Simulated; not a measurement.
Input:

Si$_{3}$N$_{4}$:
```cif
data_N8Si6
_chemical_formula_sum 'Si6 N8'
_space_group_name_H-M_alt 'P 1'
_space_group_IT_number 1
_cell_length_a 5.47567
_cell_length_b 5.47567
_cell_length_c 5.47567
_cell_angle_alpha 60.000
_cell_angle_beta 60.000
_cell_angle_gamma 60.000
loop_
_space_group_symop_operation_xyz
  'x, y, z'
loop_
_atom_site_label
_atom_site_type_symbol
_atom_site_fract_x
_atom_site_fract_y
_atom_site_fract_z
_atom_site_occupancy
Si1 Si 0.62500 0.62500 0.62500 1
Si2 Si 0.12500 0.62500 0.62500 1
Si3 Si 0.62500 0.12500 0.62500 1
Si4 Si 0.62500 0.62500 0.12500 1
Si5 Si 0.25000 0.25000 0.25000 1
Si6 Si 0.00000 0.00000 0.00000 1
N1 N 0.86755 0.86755 0.86755 1
N2 N 0.39735 0.86755 0.86755 1
N3 N 0.86755 0.39735 0.86755 1
N4 N 0.86755 0.86755 0.39735 1
N5 N 0.38245 0.38245 0.38245 1
N6 N 0.85265 0.38245 0.38245 1
N7 N 0.38245 0.85265 0.38245 1
N8 N 0.38245 0.38245 0.85265 1
```

This is the PBEsol-relaxed structure.

All from PBEsol (plane waves, PAW), unless another level is named. Estimate the electronic dielectric constant ε∞ (DFPT).

5.31.

Predict the Born charges (a third of the trace).

Si +3.59 to +3.67, N -2.73 e.

Give the static dielectric constant ε0 (ions relaxed, cell fixed).

12.6.

Space group Fd-3m (spinel, the high-pressure γ phase). The cell was relaxed with PBEsol under the symmetry of its start; of distortions, only those at the zone centre were tested.

Potentials: the later of the program's two PAW sets.
